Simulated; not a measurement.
CdS (zinc blende, F-43m) at seven volumes, r²SCAN (plane waves, PAW), scaled uniformly. One row is withheld.

```tsv
V (Å³/atom)	P (GPa)	gap on the k-mesh (eV)
23.099	7.05	1.75
23.861	?	?
24.622	1.97	1.61
25.384	0.00	1.54
26.145	-1.67	1.47
26.907	-3.10	1.41
27.668	-4.30	1.34
```

**Question.** Fit the shown pressures and predict the withheld one.

**Answer.** P = (3/2)B₀(x^(7/2) − x^(5/2))[1 + (3/4)(B′ − 4)(x − 1)] with x = (V₀/V)^(2/3). Least squares on the six rows gives V₀ = 25.383 Å³/atom, B₀ = 60.5 GPa, B′ = 4.47. At V = 23.861, x = 1.0421 and P = 4.30 GPa. The run itself gave 4.30 GPa.

**Question.** Do the same for the gap.

**Answer.** A straight line in y = ln(V/V₀) is enough at this precision: E_g = 1.54 − 2.3y eV; at y = -0.0618 that is 1.68 eV. The run gave 1.68 eV.

Symmetry was held in the r²SCAN relaxation; phonons on a q-mesh show no instability. Spin–orbit coupling is left out wherever it is not named.

Potentials: the later of the program's two PAW sets.
